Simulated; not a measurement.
## ScPd in the CsCl-type structure

Computed with an electronic-structure code (plane waves, PAW, 500 eV cutoff): r²SCAN, scalar-relativistic, no spin polarisation, Γ-centred 10×10×10 mesh, 0.05 eV Gaussian smearing; PAW files: the program's generated set soft_2.

```yaml
crystal:
  lattice:
    - [3.29609, 0.00000, 0.00000]
    - [0.00000, 3.29609, 0.00000]
    - [0.00000, 0.00000, 3.29609]
  atoms:
    - { symbol: Sc, position: [0.00000, 0.00000, 0.00000] }
    - { symbol: Pd, position: [0.50000, 0.50000, 0.50000] }
```

The start was a prototype's sites filled with these elements; the Crystallography Open Database holds the compound in this structure.

The cell has space group Pm-3m (read at 0.01 Å). In it the stress is 0.00, 0.00, 0.00, 0.00, 0.00, 0.00 GPa and the largest force component 0.000 eV/Å. Each change below starts from this cell, without further relaxation. Stress is in GPa, positive in compression, in the order xx, yy, zz, yz, xz, xy; energies are counted from the cell above and are free energies with the smearing's entropy, which match forces and stress in a metal.

**Question.** What happens when atom 1 (Sc) is moved by 0.20 Å along y?

**Answer.** The energy changes by 59.8 meV per cell, and the force on it along the shift is -0.612 eV/Å (−F/u = 3.06 eV/Å²). Stress: 1.37, 0.82, 1.37, 0.00, 0.00, 0.00.
```tsv
atom	Fx (eV/Å)	Fy	Fz
Sc1	0.000	-0.612	0.000
Pd2	0.000	0.613	0.000
```
In a harmonic crystal the energy would rise by −½F·u = ½ × 3.06 × 0.20² eV = 61.2 meV, which matches.

**Question.** A single strain component, atoms carried along, gave the stress 0.04, 0.04, 0.04, 0.00, 0.91, 0.00. Which component, and about how large?

**Answer.** An engineering strain of -2 % in xz; the energy changes by 2.0 meV per cell.

**Question.** All atoms and the cell are disturbed at random:
```
CELL_PARAMETERS angstrom
3.28921 -0.03250 -0.02911
-0.03250 3.31209 0.00480
-0.02911 0.00480 3.32500
ATOMIC_POSITIONS crystal
Sc 0.00156 0.00128 0.00088
Pd 0.49844 0.49872 0.49912
```
Give the energy change, the stress and the forces.

**Answer.** 5.8 meV per cell; stress -1.03, -1.32, -1.50, -0.09, 0.76, 0.85 GPa.
```tsv
atom	Fx (eV/Å)	Fy	Fz
Sc1	-0.031	-0.025	-0.018
Pd2	0.031	0.025	0.018
```

Cost: 4 timed runs behind this (r2SCAN single point; inputs of 2 atoms) took 7.7 to 30 s of wall time each, on 2 threads of Arm Neoverse V2. Launch command: `dft run input.yaml --threads 2 --pin off --max-ram 2662MiB --backend cpu --events-out ev --progress --plain --runs-dir out`. The hosts were shared, so the times are rough. The program was a development build.
